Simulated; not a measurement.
With PBE (plane waves, PAW), LiBeSb in the hexagonal phase (P6_3mc; Li on 2a, Be on 2b, Sb on 2b) relaxes to a = 4.166 Å, c = 6.770 Å. Its formation energy from the elements is -0.25 eV/atom, with no fitted shifts.

It is gapped at this level: 0.89 eV (indirect). The valence maximum lies at Γ and the conduction minimum at M (3 equivalent valleys). The electron mass is 0.14, 1.5, 1.6 mₑ (principal values). The hole mass is 0.082, 1.4, 1.4 mₑ (principal values).

The bulk modulus is 56.0 GPa.

The first step of the workflow began from a Materials Project structure, measured or hypothetical; the Crystallography Open Database files this formula in space group No. 186, but the cells were not matched. Whether it is the stable phase at ambient conditions was not checked. The PBE relaxation kept the symmetry of its start; its stability against distortions is not shown here. The references are the lowest solids computed at this level, not always the standard phases. Spin–orbit coupling is left out wherever it is not named.

Potentials: the later of the program's two PAW sets.
